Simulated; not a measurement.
Polymorphs of CsCl, each relaxed with plane-wave PAW PBE:

A: rock salt (Fm-3m)
a = b = c = 7.077 Å, α = β = γ = 90.00°

```tsv
atom	site	symmetry	x	y	z
Cs	4a	m-3m	0.0000	0.0000	0.0000
Cl	4b	m-3m	0.5000	0.5000	0.5000
```

B: CsCl type (Pm-3m)
a = b = c = 4.206 Å, α = β = γ = 90.00°

```json
[
 {"atom": "Cs", "site": "1a", "symmetry": "m-3m", "x": "0.0000", "y": "0.0000", "z": "0.0000"},
 {"atom": "Cl", "site": "1b", "symmetry": "m-3m", "x": "0.5000", "y": "0.5000", "z": "0.5000"}
]
```

Task: Order them by energy per atom at 0 K (lowest first) at the level PBE.

Result: A (+0 meV/atom), B (+48 meV/atom)

Task: Give each one's gap.

Result: A 4.84 eV; B 5.01 eV.

Not the usual ambient phase: A. All cells were relaxed under the symmetry of their starts (and spin orders); stability against distortions was not tested throughout. Scalar-relativistic: spin–orbit coupling is off unless named, which matters more the heavier the elements.

Energies hold the estimated change up to a 700 eV cutoff; steps of a few meV lie near the error of the meshes.

Potentials: the later of the program's two PAW sets.
